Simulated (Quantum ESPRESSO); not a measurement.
## Electric field gradients in CsReO₄

```
CELL_PARAMETERS angstrom
     -2.95207     2.95207     7.37451
      2.95207    -2.95207     7.37451
      2.95207     2.95207    -7.37451
ATOMIC_POSITIONS crystal
  Cs 0.75000 0.25000 0.50000
  Cs 0.00000 0.00000 0.00000
  Re 0.50000 0.50000 0.00000
  Re 0.25000 0.75000 0.50000
  O  0.07538 0.81756 0.25782
  O  0.56756 0.80974 0.24218
  O  0.55974 0.81756 0.74218
  O  0.56756 0.32538 0.75782
  O  0.67462 0.43244 0.24218
  O  0.18244 0.92462 0.74218
  O  0.19026 0.43244 0.75782
  O  0.18244 0.44026 0.25782
```
The geometry is a computed Materials Project entry, not a measured one. It is CsReO4 in I4₁/amd; whether this form has been observed was not checked. Stability against distortions was not tested. The run has no spin polarisation.

Principal values are ordered |Vxx| ≤ |Vyy| ≤ |Vzz|, η = (Vxx − Vyy)/Vzz, and C_Q = eQVzz/h is given by its size. Cores are frozen. Against all-electron runs on small test molecules, this scheme's |Vzz| missed by −2 to +6 % on O. Cs, Re had no test against all-electron runs. Spin–orbit coupling is left out, a limit on Cs, Re.

Quadrupole moments taken as inputs (sizes, barn, from the tables of PySCF and pymatgen): ¹³³Cs 0.00343, ¹⁸⁷Re 2.07, ¹⁷O 0.0256.

What do the calculations give at each independent site (field gradients by PBE PAW (JTH datasets; density from pw.x of a modified build of Quantum ESPRESSO, gradients reconstructed from it by a script), 22.5 Ha, k-mesh 6×6×6 through Γ)?


```json
[
 {"site": "Cs (atoms 1, 2)", "site symmetry": "-4m2", "Vzz (10²¹ V/m²)": "-8.20", "η_Q": "0.00", "∣C_Q∣ (MHz)": "0.68 (¹³³Cs)"},
 {"site": "Re (atoms 3, 4)", "site symmetry": "-4m2", "Vzz (10²¹ V/m²)": "1.67", "η_Q": "0.00", "∣C_Q∣ (MHz)": "83.5 (¹⁸⁷Re)"},
 {"site": "O (atoms 5, 6, 7, 8, 9, 10, …)", "site symmetry": "m", "Vzz (10²¹ V/m²)": "2.33", "η_Q": "0.02", "∣C_Q∣ (MHz)": "1.44 (¹⁷O)"}
]
```
